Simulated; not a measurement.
Input:

Rb2NaSbF6 (space group Fm-3m)

```yaml
crystal:
  lattice:
    - [0.00000, 4.34082, 4.34082]
    - [4.34082, 0.00000, 4.34082]
    - [4.34082, 4.34082, 0.00000]
  atoms:
    - { symbol: Rb, position: [0.75000, 0.75000, 0.75000] }
    - { symbol: Rb, position: [0.25000, 0.25000, 0.25000] }
    - { symbol: Na, position: [0.50000, 0.50000, 0.50000] }
    - { symbol: Sb, position: [0.00000, 0.00000, 0.00000] }
    - { symbol: F, position: [0.75097, 0.24903, 0.24903] }
    - { symbol: F, position: [0.24903, 0.75097, 0.75097] }
    - { symbol: F, position: [0.24903, 0.75097, 0.24903] }
    - { symbol: F, position: [0.75097, 0.24903, 0.75097] }
    - { symbol: F, position: [0.24903, 0.24903, 0.75097] }
    - { symbol: F, position: [0.75097, 0.75097, 0.24903] }
```

The atoms are displaced by Q × the pattern below (from a DFPT mode at Γ, largest move 1; Q in Å), at fixed cell. It is one choice among 3 degenerate patterns.

```
atom       x       y       z
----  ------  ------  ------
Rb1    0.000   0.000   1.000
Rb2    0.000   0.000  -1.000
F5     0.000   0.347   0.000
F6     0.000  -0.347   0.000
F7     0.347   0.000   0.000
F8    -0.347   0.000   0.000
```

Atoms not listed stay in place.

Method: LDA (plane waves to 420 eV, PAW, scalar-relativistic). k mesh 7×7×7 (Γ-centred), Fermi-Dirac smearing 0.05 eV. Energies are smeared free energies. Rb2NaSbF6 was relaxed with its symmetry unable to fall, and is a saddle point at this level: another threefold mode at Γ, not the one followed here, is imaginary (68i cm⁻¹). Spin-orbit coupling is left out, though Sb is heavy. This structure of Rb2NaSbF6 comes from the Materials Project and wasn't matched to a measured cell, so whether it has been observed is unchecked. The zero of ΔE is the undisplaced structure.

The scan covers Q from -0.100 to 0.100 Å in 13 points.

Is the energy the same for equal positive and negative displacements?

Even: the same for both signs.

Which space group does the distorted structure have?

Immm (No. 71), lowered from Fm-3m.

What is the energy change at Q = 0.100 Å?

12.3 meV/cell.

What harmonic wavenumber does the curvature at Q = 0 give?

60 cm⁻¹.

(A displaced cell: forces are minus the slopes of the energy, force constants its curvatures, and phonons follow from these.)
